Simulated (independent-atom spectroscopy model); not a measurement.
Simulated: angle-resolved photoelectron peak ratio of a uniform film on a substrate, with effective attenuation lengths from TPP-2M inelastic mean free paths (nominal band gaps) corrected for elastic scattering by the single-scattering albedo, Dirac-Hartree-Slater cross sections, magic-angle geometry in the dipole approximation. Angles are from the surface normal. Film IrO₂ (11.51 g/cm³) on Al₂O₃ (3.95 g/cm³), photon energy 9251.7 eV, peaks Ir 3p3/2 (film) and Al 1s (substrate).

Attenuation lengths: 5.77 nm for the film peak in the film, 6.52 nm for the substrate peak in the film and 12.7 nm in the substrate.

Q: The model is R = R∞·[1 − exp(−d/(L_f cos θ))]/exp(−d/(L_s cos θ)), with L_f and L_s the lengths of the film and substrate peaks in the film, and R∞ = 2.230 the ratio of the two bulk signals. How thick is the film?

```
emission angle (°)  film/substrate ratio
                 0                  3.18
                10                  3.25
                20                  3.49
                30                  3.94
                40                  4.77
                45                  5.44
                50                  6.40
                55                  7.86
```

A: d = 5.5 nm. At normal emission 1 − exp(−d/L_f) = 0.614 and exp(−d/L_s) = 0.430, which gives R ≈ 3.18.
